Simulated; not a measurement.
Relaxed Bi$_{2}$Se$_{3}$ (Bi2Te3 type, space group R-3m):

```
CELL_PARAMETERS angstrom
      2.07216     1.19636     9.48267
     -2.07216     1.19636     9.48267
      0.00000    -2.39272     9.48267
ATOMIC_POSITIONS crystal
  Bi 0.40087 0.40087 0.40087
  Bi 0.59913 0.59913 0.59913
  Se 0.00000 0.00000 0.00000
  Se 0.21052 0.21052 0.21052
  Se 0.78948 0.78948 0.78948
```

Scan: atom 4 (Se, nearest neighbour Bi at 2.863 Å; its periodic images, 4.14 Å or more away, move with it) is displaced along Cartesian z, direction (0.000, 0.000, 1.000) in Cartesian axes, by s. The other atoms stay.

Level of theory: PBE-D3(BJ) (plane waves to 420 eV, PAW, scalar-relativistic). k mesh 8×8×8 (Γ-centred), Fermi-Dirac smearing 0.05 eV. The energy includes the smearing's −TS. Stress and pressure are positive under compression. F∥ is the force on the atom along that direction. Bi2Se3 was relaxed with its symmetry unable to fall. Spin-orbit coupling is left out, though Bi is heavy. The zero of ΔE is the undisplaced structure.

```json
[
 {"s (Å)": "-0.290", "P (GPa)": "-1.85", "ΔE (meV/cell)": "247.6", "F∥ (eV/Å)": "1.610"},
 {"s (Å)": "-0.232", "P (GPa)": "-1.58", "ΔE (meV/cell)": "161.9", "F∥ (eV/Å)": "1.341"},
 {"s (Å)": "-0.174", "P (GPa)": "…", "ΔE (meV/cell)": "92.7", "F∥ (eV/Å)": "1.040"},
 {"s (Å)": "-0.116", "P (GPa)": "-0.88", "ΔE (meV/cell)": "41.8", "F∥ (eV/Å)": "0.712"},
 {"s (Å)": "-0.058", "P (GPa)": "-0.47", "ΔE (meV/cell)": "10.5", "F∥ (eV/Å)": "0.363"},
 {"s (Å)": "0.000", "P (GPa)": "0.00", "ΔE (meV/cell)": "0.0", "F∥ (eV/Å)": "-0.003"},
 {"s (Å)": "0.058", "P (GPa)": "0.50", "ΔE (meV/cell)": "11.0", "F∥ (eV/Å)": "-0.378"},
 {"s (Å)": "0.116", "P (GPa)": "1.05", "ΔE (meV/cell)": "43.9", "F∥ (eV/Å)": "-0.758"},
 {"s (Å)": "0.174", "P (GPa)": "1.63", "ΔE (meV/cell)": "…", "F∥ (eV/Å)": "-1.136"},
 {"s (Å)": "0.232", "P (GPa)": "2.24", "ΔE (meV/cell)": "…", "F∥ (eV/Å)": "-1.509"},
 {"s (Å)": "0.290", "P (GPa)": "2.89", "ΔE (meV/cell)": "…", "F∥ (eV/Å)": "-1.869"}
]
```

Problem. Complete the blanks.

Solution. 
- -0.174, P (GPa): -1.26
- 0.174, ΔE (meV/cell): 98.9
- 0.232, ΔE (meV/cell): 175.6
- 0.290, ΔE (meV/cell): 273.7

(For displaced atoms, the force is minus the slope of the energy, and its curvature is a force constant, which sets phonon frequencies.)
